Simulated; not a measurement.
Co2Si, in the lowest among the structures calculated here: Pnma (No. 62), oP12, AFLOW prototype A2B_oP12_62_2c_c (C37, as in Co2Si); a = 4.8077 Å, b = 3.6696 Å, c = 6.9732 Å, α = 90.00°, β = 90.00°, γ = 90.00°; Co 4c (0.038, 0.250, 0.719); Co 4c (0.173, 0.250, 0.065); Si 4c (0.199, 0.250, 0.395). These are PBEsol (plane waves to 420 eV, PAW, scalar-relativistic) values and carry that method's errors. Element references, the lowest calculated here: Co (P6₃/mmc, ferromagnetic), Si (Fd-3m).

Total energies (eV/atom, σ → 0; comparable only within this code, potentials and settings):

```json
[
 {"phase": "Co2Si (Pnma)", "E (eV/atom)": "-3603.029"},
 {"phase": "Co (P6₃/mmc)", "E (eV/atom)": "-5092.993"},
 {"phase": "Si (Fd-3m)", "E (eV/atom)": "-621.492"}
]
```

Task: What is the formation energy of this Pnma form of Co2Si from the elements?

Result: E_f = -3603.029 − [2 × (-5092.993) + 1 × (-621.492)] / 3 = -0.54 eV/atom (-1.6 eV per formula unit).

Static energies, no anion corrections, no zero-point energy. Values are rounded to 0.01 eV/atom. Spin state reached: ferromagnetic (net 0.14 μB/atom); other spin orders were not run from this start.
